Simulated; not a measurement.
# NaI₃: settings compared

Run with:

```bash
dft run input.yaml --threads 1 --pin off --max-ram 2560MiB --backend cpu --events-out ev --progress --plain --runs-dir out
```

input.yaml:

```yaml
crystal:
  lattice:
    - [3.66724, 6.351842, 0.0]
    - [-3.66724, 6.351842, 0.0]
    - [0.0, 0.0, 6.717372]
  atoms:
    - { symbol: Na, position: [0.0, 0.0, 0.0] }
    - { symbol: Na, position: [0.0, 0.0, 0.5] }
    - { symbol: I, position: [0.325, 0.675, 0.25] }
    - { symbol: I, position: [0.325, 0.0, 0.75] }
    - { symbol: I, position: [0.0, 0.325, 0.25] }
    - { symbol: I, position: [0.675, 0.325, 0.75] }
    - { symbol: I, position: [0.675, 0.0, 0.25] }
    - { symbol: I, position: [0.0, 0.675, 0.75] }
  symmetry: { tolerance: 0.0003 }
kpoints:
  mp_grid: { grid: [3, 3, 3], shift: [0, 0, 0] }
magnetization:
  spin_polarized: false
scf:
  occupations: { method: fermi_dirac }
hamiltonian:
  pseudopotentials: { kind: paw }
  xc: pbe
basis:
  ecutwfc: 420
output:
  forces: true
  stress: true
  eigenvalues: true
relax:
  max_steps: 40
  cell: {}
```

Origin of the cell: a known structure type with other elements, at an estimated volume, so it need not be a known compound.

The smearing width isn't typed, so it takes its default of 0.1 eV.

Output of this run (shortened):

```
Warning: crystal.lattice misses the space group found at crystal.symmetry.tolerance 3.0e-4 in a digit that the deck types, which is why this is a warning: making the lattice exact moves one o […]
Pseudopotentials: kind: paw
Pseudopotential: Na, paw, valence charge 9, recommended cutoff 420 eV (normal), Na.paw
Pseudopotential: I, paw, valence charge 17, recommended cutoff 420 eV (normal), I.paw
Functional definition: PBE
  exchange = pbe_x(kappa = kappa, mu = beta*pi^2/3)
  correlation = pbe_c(beta = beta)
Crystal: 8 atoms, lattice volume = 312.945 Å³
Basis set: ecut = 420 eV, 6143 PW (Γ), exchange–correlation on 100×100×90 points (8 copies of the dense FFT grid, shifted against one another)
Bands: 72, of which v1, the nominal top of the filled ones, is band 60 counted from 1 (59 counted from 0)
Symmetry: 24 space group operations
Space group: P63/mcm (ITA 193), of the structure as read, at distance tolerance 2.0e-3 Å
[… 5 lines left out …]
Initial density: superposition of atomic densities (neutral atoms: chi_scale 0, normalization atom), corrected by the library's trained network
Functional: x = pbe(κ = 0.804, μ = 0.219515), c = pbe(β = 0.066725)
SCF iter   1: F=—  HF=-48051.647307 eV  Δρ=1.84e-3  dr2=1.20e-2  defer=9
SCF iter   2: F=—  HF=-48051.644334 eV  Δρ=1.27e-3  dr2=4.97e-3  defer=17
SCF iter   3: F=—  HF=-48051.642295 eV  Δρ=2.26e-4  dr2=2.04e-4  defer=17
SCF iter   4: F=—  HF=-48051.642316 eV  Δρ=1.45e-4  dr2=4.77e-5  defer=17
SCF iter   5: F=—  HF=-48051.642262 eV  Δρ=3.83e-5  dr2=6.29e-6  defer=17
SCF iter   6: F=—  HF=-48051.642263 eV  Δρ=1.23e-5  dr2=6.67e-7  defer=17
SCF iter   7: F=-48051.642264 eV  HF=-48051.642264 eV  Δρ=3.08e-6  dr2=1.82e-8
relax step   1: F+E_penalty+E_count = -48051.642264 eV  Δ(F+E_penalty+E_count) = +0.000e0 eV  max|allowed force component| = 7.579e-1 eV/Å  Δτ_max = 0.0000 Å  P = +1.938 GPa  Ω = 312.945 Å³ […]
relax step   2: F+E_penalty+E_count = -48052.172007 eV  Δ(F+E_penalty+E_count) = -5.297e-1 eV  max|allowed force component| = 3.802e-1 eV/Å  Δτ_max = 0.1925 Å  P = +1.013 GPa  Ω = 298.673 Å³ […]
relax step   3: F+E_penalty+E_count = -48052.566369 eV  Δ(F+E_penalty+E_count) = -3.944e-1 eV  max|allowed force component| = 1.329e-1 eV/Å  Δτ_max = 0.1930 Å  P = +0.760 GPa  Ω = 286.688 Å³ […]
relax step   4: F+E_penalty+E_count = -48052.976502 eV  Δ(F+E_penalty+E_count) = -4.101e-1 eV  max|allowed force component| = 9.974e-2 eV/Å  Δτ_max = 0.0957 Å  P = +0.588 GPa  Ω = 285.502 Å³ […]
relax step   5: F+E_penalty+E_count = -48053.353333 eV  Δ(F+E_penalty+E_count) = -3.768e-1 eV  max|allowed force component| = 2.895e-2 eV/Å  Δτ_max = 0.0840 Å  P = +0.950 GPa  Ω = 282.375 Å³ […]
[… 6 lines left out …]
relax step  12: F+E_penalty+E_count = -48053.663959 eV  Δ(F+E_penalty+E_count) = -3.583e-2 eV  max|allowed force component| = 2.622e-3 eV/Å  Δτ_max = 0.0084 Å  P = +0.234 GPa  Ω = 305.292 Å³ […]
relax step  13: F+E_penalty+E_count = -48053.686367 eV  Δ(F+E_penalty+E_count) = -2.241e-2 eV  max|allowed force component| = 7.528e-3 eV/Å  Δτ_max = 0.0201 Å  P = +0.045 GPa  Ω = 313.661 Å³ […]
relax step  14: F+E_penalty+E_count = -48053.687982 eV  Δ(F+E_penalty+E_count) = -1.615e-3 eV  max|allowed force component| = 5.555e-3 eV/Å  Δτ_max = 0.0156 Å  P = -0.001 GPa  Ω = 315.770 Å³ […]
relax step  15: F+E_penalty+E_count = -48053.688278 eV  Δ(F+E_penalty+E_count) = -2.963e-4 eV  max|allowed force component| = 3.261e-3 eV/Å  Δτ_max = 0.0120 Å  P = -0.008 GPa  Ω = 316.236 Å³ […]
relax step  16: F+E_penalty+E_count = -48053.689533 eV  Δ(F+E_penalty+E_count) = -1.255e-3 eV  max|allowed force component| = 3.249e-3 eV/Å  Δτ_max = 0.0000 Å  P = -0.006 GPa  Ω = 316.236 Å³  stress off target by 8.84e-3 GPa […]
SCF 16 converged in 7 iterations: F = -48053.689533 eV  dr2 = 5.76e-11
basis re-selected at this cell: Δ(F+E_penalty+E_count) = -1.255e-3 eV, ΔP = +0.002 GPa vs the last step (what re-selecting the basis moved, of the pressure what is left beyond the Pulay corre […]
SCF converged after 7 iterations
Free energy (F): -48053.689533 eV
Harris-Foulkes:  -48053.689533 eV  (|F-HF|=5.09e-11)
Internal energy: -48053.536994 eV  (E = F + TS)
E sigma→0 (E₀):  -48053.613264 eV
Entropy (-TS):   -0.152538 eV (-19.067 meV/atom)
Fermi energy:    4.247566 eV
--- Per-component energies (eV) ---
  E_band       = -2848.608913
  E_kinetic    = 1370.981169
  E_local      = -15097.956371  (includes V_loc(G=0)·N_el)
  E_nonlocal   = -320.346255
  E_hartree    = 7316.713050
  E_xc         = -844.241534
  E_vxc        = -868.573668  (∫ρ·V_xc dr)
  E_paw        = -29416.321496  (= ΣΔE_a)
  E_vpaw       = -2566.139898  (= ΣTr[D̂ρ^β])
  E_aug_tail   = -0.000126  (compensation charges beyond the density's cutoff)
  E_ewald      = -11062.365432
  E_smearing   = -0.152538  (= −TS)
  Σ components = -48053.689533   (vs F -48053.689533, Δ=0.00e0)
--- Forces (eV/Å), atoms counted from 1 ---
  atom   1  Na     0.000000    -0.000000    -0.000000
  atom   2  Na    -0.000000    -0.000000    -0.000000
  atom   3  I     -0.003249    -0.000000     0.000000
  atom   4  I     -0.001624    -0.002814     0.000000
  atom   5  I      0.001624    -0.002814     0.000000
  atom   6  I      0.003249     0.000000     0.000000
  atom   7  I      0.001624     0.002814     0.000000
  atom   8  I     -0.001624     0.002814     0.000000
  max |Σ_I F_I| component: 1.06e-17 eV/Å
--- Stress (GPa, compression-positive) ---
       -0.008844       0.000000       0.000000
        0.000000      -0.008844       0.000000
        0.000000       0.000000      -0.001207
  P = ⅓ Tr σ = -0.0063 GPa (-0.063 kbar)
--- Relaxed structure (14 steps of the walk, 14 accepted, 2 SCFs on fresh bases) ---
  F+E_penalty+E_count = -48053.689533 eV   max|allowed force component| = 3.249e-3 eV/Å   (the final SCF, on the basis selected at the relaxed cell)
  cell:  # Å, volume = 316.2365 Å³
    - [3.244252, 5.619210, 0.0]
    - [-3.244252, 5.619210, 0.0]
    - [0.0, 0.0, 8.673455]
  atoms:
    - { symbol: Na, position: [-1.435e-18, 1.964e-18, 0.0] }
    - { symbol: Na, position: [-1.435e-18, 1.964e-18, 0.5] }
    - { symbol: I, position: [0.395523, 0.604477, 0.25] }
    - { symbol: I, position: [0.395523, -5.551e-17, 0.75] }
    - { symbol: I, position: [-5.551e-17, 0.395523, 0.25] }
    - { symbol: I, position: [0.604477, 0.395523, 0.75] }
    - { symbol: I, position: [0.604477, -5.551e-17, 0.25] }
    - { symbol: I, position: [-5.551e-17, 0.604477, 0.75] }
```

The same input was run again with these changes:

1. `hamiltonian.xc` pbe → rpbe
2. `kpoints.mp_grid.grid` [3, 3, 3] → [2, 2, 2]
3. `accuracy` default → low
4. `basis.ecutwfc` 420 → "400 K"; `scf.max_iter` default → 60

```json
{"run": "base", "end": "converged", "SCF iterations": "95", "volume (Å³/atom)": "39.53", "max force component (eV/Å)": "0.003", "moment (μB)": "–", "ΔE(σ→0) (meV/atom)": "0"}
{"run": "1", "end": "converged", "SCF iterations": "125", "volume (Å³/atom)": "43.43", "max force component (eV/Å)": "0.001", "moment (μB)": "–", "ΔE(σ→0) (meV/atom)": "–"}
{"run": "2", "end": "converged", "SCF iterations": "87", "volume (Å³/atom)": "38.61", "max force component (eV/Å)": "0.001", "moment (μB)": "–", "ΔE(σ→0) (meV/atom)": "-86.22"}
{"run": "3", "end": "converged", "SCF iterations": "95", "volume (Å³/atom)": "39.53", "max force component (eV/Å)": "0.003", "moment (μB)": "–", "ΔE(σ→0) (meV/atom)": "0.00"}
{"run": "4", "end": "input refused", "SCF iterations": "0", "volume (Å³/atom)": "–", "max force component (eV/Å)": "–", "moment (μB)": "–", "ΔE(σ→0) (meV/atom)": "–"}
```

Energies are compared only where functional, datasets, charge and starting cell are the same.


Not properties of the system: run 2 (too coarse or loose: `kpoints.mp_grid.grid` = [2, 2, 2]).

Caveats of the base run: no spin-orbit coupling, though heavy elements are present; the k mesh is coarse if the cell is a metal; the relaxation held the start's symmetry, so the end may be a saddle point.

Run 1: forces of this functional can be a tenth off on datasets made under PBE; no dispersion correction, so spacings can come out too large where layers or molecules are weakly bound.

The base run ran for 2.5 min on 1 thread of Arm Neoverse V1 (shared host), peak memory 0.56 GiB, from the program's own first density.
